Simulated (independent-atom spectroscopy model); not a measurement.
## AlAs: calculated X-ray and electron spectroscopy data

Density 3.76 g/cm³ (nominal value); formula mass 102 g/mol; mass fractions Al 26.5 %, As 73.5 %.

**X-ray fluorescence.** Calculated with the Sherman equation for a thick sample under monochromatic light: primary fluorescence only, ideal detector. Only a fixed set of main lines is modelled (Kα, Kβ; from Sc Lℓ, Lη, Lα, Lβ1-4,6,15, Lγ1-3; from Gd Mα and Mβ, which are rough), and Siegbahn partners within 80 eV are merged at their weighted mean. Lines under 1 keV or 0.3 % are left out.

Conditions: 22.163 keV photons, incidence 45°, take-off 45° from the surface.

| energy (keV) | assignment | relative intensity | depth (μm) |
| --- | --- | --- | --- |
| 10.532 | As Kα1,2 | 100.0 | 32 |
| 11.724 | As Kβ1,3 | 17.1 | 38 |
| 11.864 | As Kβ2 | 0.64 | 38 |

The depth is the 1/e sampling depth of each line in this geometry.

**Photoelectron survey.** Simulated without chemical shifts from Dirac-Slater cross sections, dipole angular factors and TPP-2M paths; analyser transmission is flat. The TPP-2M gap parameter is 2.2 eV. Listed are full shells bound by more than 14 eV, with kinetic energy above 150 eV and area above 1 % of the strongest (a doublet is listed only if both partners pass the cuts on binding and kinetic energy, and then whole if its stronger partner passes 1 %); Auger lines and the 2s levels of N, O and F are left out, and shallow levels are bands in real solids.

Conditions: photon energy 1486.7 eV, 45° between source and analyser.

```tsv
binding energy (eV)	assignment	relative intensity
41.7	As 3d	76.8
72.6	Al 2p	22.7
117.8	Al 2s	26.7
141.2	As 3p3/2	100.0
146.2	As 3p1/2	52.0
204.7	As 3s	44.9
```

**Photon attenuation.** Calculated by the mixture rule from the Elam, Ravel and Sieber tables (narrow beam).

| hν (keV) | μ/ρ (cm²/g) | half-value layer (mm) | photo (%) | coherent (%) | incoherent (%) |
| --- | --- | --- | --- | --- | --- |
| 17.48 | 49.65 | 0.0371 | 98.4 | 1.4 | 0.2 |
| 20 | 34.47 | 0.0535 | 98.0 | 1.7 | 0.3 |
| 21.2 | 29.42 | 0.0627 | 97.8 | 1.8 | 0.4 |
| 30 | 11.37 | 0.162 | 96.1 | 2.8 | 1.1 |
| 40 | 5.121 | 0.360 | 93.5 | 4.0 | 2.5 |
| 50 | 2.770 | 0.665 | 90.2 | 5.1 | 4.7 |
| 81 | 0.7866 | 2.34 | 75.8 | 7.8 | 16.4 |
| 114 | 0.3693 | 4.99 | 57.7 | 9.1 | 33.3 |
| 140.5 | 0.2540 | 7.26 | 44.6 | 9.0 | 46.4 |
| 200 | 0.1587 | 11.6 | 24.7 | 7.4 | 67.9 |

**Core-loss edges.** Calculated core-loss signals from Born partial cross sections, each subshell integrated from its own tabulated edge; fine structure, white lines and giant resonances are missing. Listed are K, p, d and f edges from 35 to 3200 eV; where a pair is split by more than 0.35 of the window only the lower edge is given, and overlap of windows is ignored.

Conditions: 80 keV beam, collection semi-angle 10 mrad, window 100 eV.

```csv
edge (eV),assignment,relative intensity,cross section (b)
42,"As M4,5",100.0,269000
72,"Al L2,3",65.0,175000
141,"As M2,3",4.6,12300
1324,As L3,0.080,214
1559,Al K,0.021,57.2
```
